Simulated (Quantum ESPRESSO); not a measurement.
```cif
data_O4Sr2Ti
_chemical_formula_sum 'O4 Ti1 Sr2'
_space_group_name_H-M_alt 'P 1'
_space_group_IT_number 1
_cell_length_a 6.87350
_cell_length_b 6.87350
_cell_length_c 6.87350
_cell_angle_alpha 147.071
_cell_angle_beta 147.071
_cell_angle_gamma 47.259
loop_
_space_group_symop_operation_xyz
  'x, y, z'
loop_
_atom_site_label
_atom_site_type_symbol
_atom_site_fract_x
_atom_site_fract_y
_atom_site_fract_z
_atom_site_occupancy
O1 O 0.84198 0.84198 0.00000 1
O2 O 0.15802 0.15802 0.00000 1
O3 O 0.50000 0.00000 0.50000 1
O4 O 0.00000 0.50000 0.50000 1
Ti1 Ti 0.00000 0.00000 0.00000 1
Sr1 Sr 0.64535 0.64535 0.00000 1
Sr2 Sr 0.35465 0.35465 0.00000 1
```

The geometry is that of Materials Project entry mp-5532, symmetrised and not relaxed again.

Task: What does norm-conserving LDA (Quantum ESPRESSO, 84 Ry, without SOC) give for the electronic structure near the Fermi level?

Result: The LDA gap is indirect, 1.96 eV, from X to Γ; the smallest direct gap is 2.12 eV. Another valence and conduction extremum on the path lies within 0.02 eV, too close to call.
